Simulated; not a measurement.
**Sr₂NCl: vacancy hop by nudged elastic band**

Launch command:

```bash
dft run input.yaml --threads 4 --pin off --max-ram 8192MiB --backend cpu --events-out ev --progress --plain --runs-dir out
```

Input:

```yaml
crystal:
  lattice:
    - [3.87886225, 6.71838649, 0.0]
    - [-3.87886225, 6.71838649, 0.0]
    - [0.0, -2.23946216, 6.948463]
  atoms:
    - { symbol: "N", position: [0.25254556, 0.24781267, 0.50028108] }
    - { symbol: Cl, position: [0.00166338, 0.0011844, 0.00110652] }
    - { symbol: Sr, position: [0.11574256, 0.11126738, 0.68950984] }
    - { symbol: Sr, position: [0.3865254, 0.38515675, 0.31021613] }
    - { symbol: "N", position: [0.25850237, 0.7417757, 0.49927845] }
    - { symbol: Cl, position: [-0.00182041, 0.50168162, 0.00156744] }
    - { symbol: Sr, position: [0.11624635, 0.61439772, 0.69434845] }
    - { symbol: Sr, position: [0.38599836, 0.8821642, 0.30266557] }
    - { symbol: Cl, position: [0.49784621, -0.00151667, 0.00093786] }
    - { symbol: Sr, position: [0.61542773, 0.11286687, 0.69416956] }
    - { symbol: Sr, position: [0.88865605, 0.38062243, 0.3100757] }
    - { symbol: "N", position: [0.74965942, 0.75462239, 0.50293879] }
    - { symbol: Cl, position: [0.50177574, 0.50104352, -0.00169422] }
    - { symbol: Sr, position: [0.61455657, 0.6160583, 0.69089138] }
    - { symbol: Sr, position: [0.88113156, 0.88669719, 0.30651387] }
kpoints:
  mp_grid: { grid: [2, 2, 2] }
magnetization:
  spin_polarized: false
scf:
  occupations: { method: fermi_dirac, width: 0.05 }
hamiltonian:
  pseudopotentials: { kind: paw }
  xc: pbe
basis:
  ecutwfc: 420
neb:
  images: 3
  relax_end_points: true
  climbing: true
  f_tol: 0.1
  max_iterations: 40
  order_check: false
  final_atoms:
    - { symbol: "N", position: [0.75001344, 0.25029043, 0.49672485] }
    - { symbol: Cl, position: [0.00166338, 0.0011844, 0.00110652] }
    - { symbol: Sr, position: [0.11574256, 0.11126738, 0.68950984] }
    - { symbol: Sr, position: [0.3865254, 0.38515675, 0.31021613] }
    - { symbol: "N", position: [0.25850237, 0.7417757, 0.49927845] }
    - { symbol: Cl, position: [-0.00182041, 0.50168162, 0.00156744] }
    - { symbol: Sr, position: [0.11624635, 0.61439772, 0.69434845] }
    - { symbol: Sr, position: [0.38599836, 0.8821642, 0.30266557] }
    - { symbol: Cl, position: [0.49784621, -0.00151667, 0.00093786] }
    - { symbol: Sr, position: [0.61542773, 0.11286687, 0.69416956] }
    - { symbol: Sr, position: [0.88865605, 0.38062243, 0.3100757] }
    - { symbol: "N", position: [0.74965942, 0.75462239, 0.50293879] }
    - { symbol: Cl, position: [0.50177574, 0.50104352, -0.00169422] }
    - { symbol: Sr, position: [0.61455657, 0.6160583, 0.69089138] }
    - { symbol: Sr, position: [0.88113156, 0.88669719, 0.30651387] }
```

Origin of the cell: a database entry, scaled a little.

The cell is 2×2×1 cells of Sr2NCl with one N taken out; atom 1 (N) hops into the empty site, 3.88 Å away before the end points are relaxed. All atoms were shaken by about 0.02 Å first.

Output (shortened):

```
Warning: neb: disabling space-group detection — the band's intermediate images generally break the endpoint symmetry, so no spatial operation reduces the k-mesh or symmetrises the density, ex […]
Pseudopotentials: kind: paw
Pseudopotential: N, paw, valence charge 5, recommended cutoff 420 eV (normal), N.paw
Pseudopotential: Cl, paw, valence charge 7, recommended cutoff 420 eV (normal), Cl.paw
Pseudopotential: Sr, paw, valence charge 10, recommended cutoff 420 eV (normal), Sr.paw
Functional definition: PBE
  exchange = pbe_x(kappa = kappa, mu = beta*pi^2/3)
  correlation = pbe_c(beta = beta)
parallel-image band execution: 3 concurrent image workers
NEB image 0
Crystal: 15 atoms, lattice volume = 362.150 Å³
Basis set: ecut = 420 eV, 7055 PW (Γ), exchange–correlation on 108×108×100 points (8 copies of the dense FFT grid, shifted against one another)
[… 9 lines left out …]
Initial density: superposition of atomic densities (neutral atoms: chi_scale 0, normalization atom), corrected by the library's trained network
Functional: x = pbe(κ = 0.804, μ = 0.219515), c = pbe(β = 0.066725)
SCF iter   1: F=—  HF=-33843.291772 eV  Δρ=3.73e-3  dr2=7.69e-2  defer=3
SCF iter   2: F=—  HF=-33843.281289 eV  Δρ=1.28e-3  dr2=6.95e-3  defer=17
SCF iter   3: F=—  HF=-33843.281973 eV  Δρ=5.23e-4  dr2=1.38e-3  defer=17
SCF iter   4: F=—  HF=-33843.282411 eV  Δρ=9.66e-5  dr2=4.52e-5  defer=17
SCF iter   5: F=—  HF=-33843.282531 eV  Δρ=2.76e-5  dr2=3.52e-6  defer=17
SCF iter   6: F=—  HF=-33843.282534 eV  Δρ=6.44e-6  dr2=2.15e-7  defer=17
SCF iter   7: F=-33843.282534 eV  HF=-33843.282534 eV  Δρ=2.75e-6  dr2=4.23e-8
NEB iter   1: max|band force component| = 6.776e0 eV/Å  barrier→ = 6.7035 eV  barrier← = 6.7035 eV  Δτ_max = 0.2000 Å  (52 SCF iters)
NEB iter   2: max|band force component| = 3.064e0 eV/Å  barrier→ = 4.0380 eV  barrier← = 4.0380 eV  Δτ_max = 0.1885 Å  (32 SCF iters)
NEB iter   3: max|band force component| = 6.844e-1 eV/Å  barrier→ = 3.0312 eV  barrier← = 3.0312 eV  Δτ_max = 0.1167 Å  (35 SCF iters)
NEB iter   4: max|band force component| = 5.522e-1 eV/Å  barrier→ = 2.6794 eV  barrier← = 2.6794 eV  Δτ_max = 0.2000 Å  (34 SCF iters)
NEB iter   5: max|band force component| = 4.610e-1 eV/Å  barrier→ = 2.4462 eV  barrier← = 2.4462 eV  CI = image 2  Δτ_max = 0.0765 Å  (34 SCF iters)
NEB iter   6: max|band force component| = 1.881e-1 eV/Å  barrier→ = 2.3988 eV  barrier← = 2.3988 eV  CI = image 2  Δτ_max = 0.0295 Å  (32 SCF iters)
NEB iter   7: max|band force component| = 7.605e-2 eV/Å  barrier→ = 2.3819 eV  barrier← = 2.3819 eV  CI = image 2  Δτ_max = 0.0349 Å  (27 SCF iters)
NEB iter   8: max|band force component| = 5.765e-2 eV/Å  barrier→ = 2.3747 eV  barrier← = 2.3746 eV  CI = image 2  Δτ_max = 0.0000 Å  (9 SCF iters)
--- NEB band (5 images, 8 band iterations, 255 SCF iterations, 58 more in tests of the images' electronic states and relaxations of end points) ---
  forward barrier  = 2.374650 eV
  backward barrier = 2.374633 eV
  lagrangian_above_aufbau_ev (what the smearing adds, to first order; not taken off the barriers): saddle image -0.055369 eV, end points -0.021462 and -0.021337 eV
  climbing image's point = of an order that was not read
  energies are F+E_penalty+E_count in eV, relative to image 0
  image     s (Å)  Δ vs image 0  max|band force component| (eV/Å)
      0    0.0000      0.000000                                 —
      1    1.2438      1.242558                          5.765e-2
  *   2    2.4840      2.374650                          2.864e-2
      3    3.7259      1.241661                          5.756e-2
      4    4.9698      0.000017                                 —
```

The converged band:

| image | path over all atoms (Å) | ΔF (eV) | N x | y | z (Å) |
| --- | --- | --- | --- | --- | --- |
| 0 | 0.00 | 0.000 | 0.01 | 2.24 | 3.48 |
| 1 | 1.24 | 1.243 | 0.43 | 2.99 | 3.48 |
| 2 | 2.48 | 2.375 | 0.98 | 3.92 | 3.47 |
| 3 | 3.73 | 1.242 | 1.52 | 4.85 | 3.47 |
| 4 | 4.97 | 0.000 | 1.95 | 5.60 | 3.47 |

Relaxed start, forces in eV/Å:

```xyz
15
Lattice="3.879 6.718 0.000 -3.879 6.718 0.000 0.000 -2.239 6.948" Properties=species:S:1:pos:R:3:forces:R:3 pbc="T T T" image=0
N     0.007    2.239    3.476    0.000    0.000    0.000
Cl   -0.007    0.000    0.001    0.001    0.000    0.000
Sr    0.097    0.045    4.857   -0.001   -0.001   -0.001
Sr   -0.082    4.434    2.094    0.001    0.001    0.002
N    -1.932    5.598    3.475    0.000    0.000    0.000
Cl   -1.932    3.346   -0.022    0.000    0.000    0.000
Sr   -1.932    3.361    4.860    0.000   -0.001    0.003
Sr   -1.932    7.836    2.091    0.000    0.002   -0.003
Cl    1.947    3.372    0.025    0.000   -0.001    0.000
Sr    1.947    3.260    4.857    0.000   -0.002    0.000
Sr    1.947    7.937    2.094    0.000    0.001    0.000
N     0.007    8.957    3.476    0.000    0.000    0.000
Cl    0.022    6.718    0.001    0.000    0.000    0.000
Sr   -0.082    6.763    4.857    0.000    0.000   -0.001
Sr    0.096   11.152    2.094   -0.001    0.001    0.001
```

Highest image (2), forces in eV/Å:

```xyz
15
Lattice="3.879 6.718 0.000 -3.879 6.718 0.000 0.000 -2.239 6.948" Properties=species:S:1:pos:R:3:forces:R:3 pbc="T T T" image=2
N     0.976    3.918    3.475   -0.001   -0.002    0.000
Cl    0.184   -0.036    0.265   -0.020   -0.002    0.029
Sr    0.306   -0.193    5.152    0.012   -0.014   -0.021
Sr   -0.435    4.696    1.760   -0.003    0.007   -0.026
N    -2.038    5.649    3.531   -0.008    0.008    0.011
Cl   -2.110    3.396   -0.264    0.020    0.002   -0.028
Sr   -1.549    3.317    4.564   -0.011   -0.005   -0.004
Sr   -2.164    8.160    2.419    0.009   -0.019    0.010
Cl    2.016    3.266    0.155    0.018    0.011   -0.004
Sr    2.388    3.143    5.189    0.003   -0.006    0.026
Sr    1.647    8.031    1.797   -0.012    0.013    0.021
N     0.112    8.908    3.418    0.008   -0.008   -0.011
Cl   -0.062    6.811   -0.155   -0.018   -0.011    0.004
Sr    0.238    6.396    4.531   -0.009    0.019   -0.010
Sr   -0.377   11.240    2.386    0.011    0.005    0.004
```

Relaxed end, forces in eV/Å:

```xyz
15
Lattice="3.879 6.718 0.000 -3.879 6.718 0.000 0.000 -2.239 6.948" Properties=species:S:1:pos:R:3:forces:R:3 pbc="T T T" image=4
N     1.946    5.599    3.474    0.000    0.001    0.000
Cl    0.005    0.014    0.023    0.002   -0.001    0.001
Sr    0.006   -0.100    4.854    0.000    0.002    0.008
Sr    0.007    4.579    2.094   -0.001   -0.003   -0.007
N    -1.933    5.599    3.474   -0.001    0.001   -0.001
Cl   -1.919    3.360   -0.001    0.002   -0.001    0.000
Sr   -2.023    3.404    4.854    0.003   -0.001    0.005
Sr   -1.844    7.793    2.094   -0.004    0.001   -0.004
Cl    1.930    3.359    0.000    0.000    0.000   -0.001
Sr    2.035    3.404    4.854   -0.003    0.000    0.003
Sr    1.856    7.794    2.093    0.002    0.000   -0.003
N     0.006    8.958    3.474    0.000   -0.001    0.000
Cl    0.006    6.705   -0.023    0.000    0.002   -0.002
Sr    0.006    6.720    4.860   -0.001    0.000    0.000
Sr    0.006   11.196    2.088    0.000    0.000   -0.001
```

Barrier of this path: 2.37 eV forwards, 2.37 eV backwards, after 8 band iterations.

Caveats: no moments, though an odd count or open d shells may carry them; the k mesh is coarse if the cell is a metal; a small cell with a neutral vacancy and no spin, whose shape can make like sites unlike; the cell is held at a rescaled volume, and strain moves barriers; the hop was drawn among near neighbours and need not be the easiest path; few images and a loose tolerance, and neither the top nor the ends were tested for their order.

The run took 2.7 min on 4 threads of Arm Neoverse V1 (shared host), peak memory 1.5 GiB, from the program's own first density.
